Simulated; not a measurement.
A decomposition energy, worked out: MgCdSe2

The calculation used an electronic-structure code, DFT PBE, scalar-relativistic, plane waves, PAW. All cells share a 420 eV cutoff and Γ-centred k meshes spaced at most about 0.3 Å⁻¹ (about 0.25 or finer for metals, 2π included). No spin polarisation.

Formation energies are uncorrected and refer to the elements' standard structures at the same level.

All energies are static (0 K, no zero-point motion). The reference form of Se is held partly by dispersion forces, which this level lacks.

A trial structure of MgCdSe2 (reached from: NbInSe2 type (P-6m2); relaxed: space group P-6m2 (No. 187), a = 3.889 Å, c = 7.077 Å) has a formation energy of -0.643 eV/atom. At its composition the lowest mixture among the elements and 15 reference phases computed alike (others may be missing) consists of these:

```
        phase             source  ΔE_f (eV/atom)
 CdSe (F-43m)  Materials Project          -0.633
MgSe (P6_3mc)  Materials Project          -1.261
```

Question: Write the balanced decomposition and find its energy per atom, per formula unit and per mole of formula units.

Answer: Balancing Mg, Cd and Se gives MgCdSe2 → CdSe + MgSe. The left side holds 4 atoms, and the products take 2/4 (CdSe) and 2/4 (MgSe) of them. The mixture therefore lies at 2/4 × (-0.633) + 2/4 × (-1.261) = -0.947 eV/atom. The reaction energy is -0.947 − (-0.643) = -0.304 eV/atom. Times 4 atoms that is -1.216 eV per MgCdSe2, and times 96.485 it is -117 kJ per mole of MgCdSe2. Decomposition is downhill, so the trial structure is unstable against this mixture.
